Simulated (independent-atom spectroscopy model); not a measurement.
k-ratios are calculated against notional pure-element standards by Monte Carlo with 8000 tracks; absorption is included, secondary fluorescence is not, and H to Be give no line.

Question: At 10 keV and take-off angle 40° a compound of density 9.43 g/cm³ gives the k-ratios Ga Lα 0.174, Ag Lα 0.733. It holds only these elements. What is its simplest formula?

Answer: The composition follows by iterating the matrix correction: GaAg₂, with mass fractions Ga 24.4 %, Ag 75.6 %. The matrix corrections, mass fraction over k-ratio, are Ga 1.40, Ag 1.03; the escaping fractions of the generated X-rays are Ga 0.57, Ag 0.93.

Run: 0.37 s of CPU time on 1 thread of Intel(R) Xeon(R) Processor @ 2.60GHz (shared host), peak memory 0.87 GiB. The time includes the standards where they had not yet been cached.
